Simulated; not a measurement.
Bi2SO2:
```xyz
5
Lattice="3.9407 0.0000 0.0000 -1.9704 3.4128 0.0000 0.0000 0.0000 6.7617" Properties=species:S:1:pos:R:3 pbc="T T T"
Bi     1.9704     1.1376     5.2535
Bi     0.0000     2.2752     1.5082
S      0.0000     0.0000     3.3809
O      1.9704     1.1376     0.8245
O      0.0000     2.2752     5.9372
```

Relaxed with PBEsol. Independent-particle spectrum: no excitons, no local fields, no scissors shift; 0.1 eV broadening; ε₁ of the summed bands alone.

Tabulate the dielectric function from the unnamed program at the PBEsol level (PAW).



| E (eV) | ε₁ xx | ε₂ xx | ε₁ zz | ε₂ zz |
|---|---|---|---|---|
| 0.0 | 11.40 | 0.00 | 11.69 | 0.00 |
| 0.4 | 11.53 | 0.00 | 11.81 | 0.00 |
| 0.8 | 11.94 | 0.00 | 12.21 | 0.00 |
| 1.2 | 12.74 | 0.00 | 12.99 | 0.00 |
| 1.6 | 14.27 | 0.00 | 14.43 | 0.00 |
| 2.0 | 18.18 | 0.77 | 17.73 | 0.10 |
| 2.4 | 22.88 | 6.83 | 25.15 | 8.59 |
| 2.8 | 17.77 | 20.11 | 18.34 | 14.57 |
| 3.2 | 8.52 | 18.54 | 11.74 | 17.65 |
| 3.6 | 4.27 | 15.81 | 5.33 | 13.85 |
| 4.0 | 3.52 | 12.94 | 13.14 | 12.18 |
| 4.4 | 0.94 | 13.72 | -1.25 | 22.65 |
| 4.8 | -0.51 | 12.63 | -3.52 | 16.92 |
| 5.2 | -3.58 | 9.60 | -5.31 | 13.62 |
| 5.6 | -2.24 | 7.12 | -6.76 | 8.13 |
| 6.0 | -1.94 | 6.46 | -5.51 | 4.36 |
| 6.4 | -1.52 | 5.67 | -3.52 | 3.19 |
| 6.8 | -1.94 | 5.23 | -1.76 | 2.39 |
| 7.2 | -1.59 | 4.63 | 0.11 | 3.93 |
| 7.6 | -0.67 | 3.50 | -0.15 | 3.86 |
| 8.0 | -1.05 | 4.05 | -0.55 | 4.16 |
| 8.4 | -1.34 | 3.50 | -0.70 | 3.56 |
| 8.8 | -1.06 | 3.22 | -1.36 | 4.66 |
| 9.2 | -0.86 | 2.71 | -1.99 | 3.50 |
| 9.6 | -0.99 | 2.74 | -1.53 | 2.21 |
| 10.0 | -0.44 | 2.74 | -1.07 | 2.59 |
| 10.4 | -1.11 | 2.94 | -1.48 | 2.44 |
| 10.8 | -1.01 | 2.07 | -1.63 | 1.87 |
| 11.2 | -0.74 | 1.87 | -0.99 | 1.23 |
| 11.6 | -0.55 | 1.78 | -0.44 | 1.22 |
| 12.0 | -0.45 | 1.81 | -0.19 | 1.68 |

From ε at 3.4 eV (xx: 5.42 + 16.82i), find n, k, the normal reflectivity and the absorption coefficient.

n = 3.40, k = 2.475, R = 47 %, α = 2kE/ħc = 850000 cm⁻¹.

With all bands, ε∞ without local fields is 11.6 (xx = yy), 11.9 (zz). DFPT, with local fields, gives 10.8 (xx = yy), 10.8 (zz).

Space group P-3m1. The start of the workflow was typed in or built on a structure type; neither database checked (COD, Materials Project) lists it. Whether it is the stable phase at ambient conditions was not checked. The PBEsol relaxation kept the symmetry of its start; its stability against distortions is not shown here. The volume moved by 33 % from the start of the relaxation. Scalar-relativistic: spin–orbit coupling is off unless named, which matters more the heavier the elements.

Potentials: the earlier of the program's two PAW sets. The files were generated under PBE; for other functionals the program regenerates the frozen cores, and for LDA and PBEsol the local potential too.
